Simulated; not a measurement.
# From formation energies to a reaction energy: NaP4

Computed with DFT PBE, scalar-relativistic, plane waves, PAW. All cells share a 420 eV cutoff and Γ-centred k meshes spaced at most about 0.3 Å⁻¹ (about 0.25 or finer for metals, 2π included). No spin polarisation.

Formation energies are uncorrected and refer to the elements' standard structures at the same level. The references include black phosphorus.

All energies are static (0 K, no zero-point motion). In NaP4 Cmmm an odd number of electrons in the primitive cell allows no gap without spin; a larger cell or a magnetic state could open one. The reference form of P is held partly by dispersion forces, which this level lacks.

A trial structure of NaP4 (reached from: ordered vacancies on the cation sites of rutile; relaxed: space group Cmmm (No. 65), a = 8.215 Å, b = 8.396 Å, c = 3.141 Å) has a formation energy of 0.283 eV/atom. It holds P–P pairs (shortest 2.14 Å). At its composition the lowest mixture among the elements and 6 reference phases computed alike (others may be missing) consists of these:

| phase | source | ΔE_f (eV/atom) |
| --- | --- | --- |
| NaP7 (I4_1/acd) | Materials Project | -0.190 |
| Na3P11 (Pbcn) | Materials Project | -0.272 |

**Question.** Write the balanced decomposition and find its energy per atom, per formula unit and per mole of formula units.

**Answer.** Balancing Na and P gives 10 NaP4 → NaP7 + 3 Na3P11. The left side holds 50 atoms, and the products take 8/50 (NaP7) and 42/50 (Na3P11) of them. The mixture therefore lies at 8/50 × (-0.190) + 42/50 × (-0.272) = -0.259 eV/atom. The reaction energy is -0.259 − (0.283) = -0.542 eV/atom. Times 5 atoms that is -2.710 eV per NaP4, and times 96.485 it is -261 kJ per mole of NaP4. Decomposition is downhill, so the trial structure is unstable against this mixture.
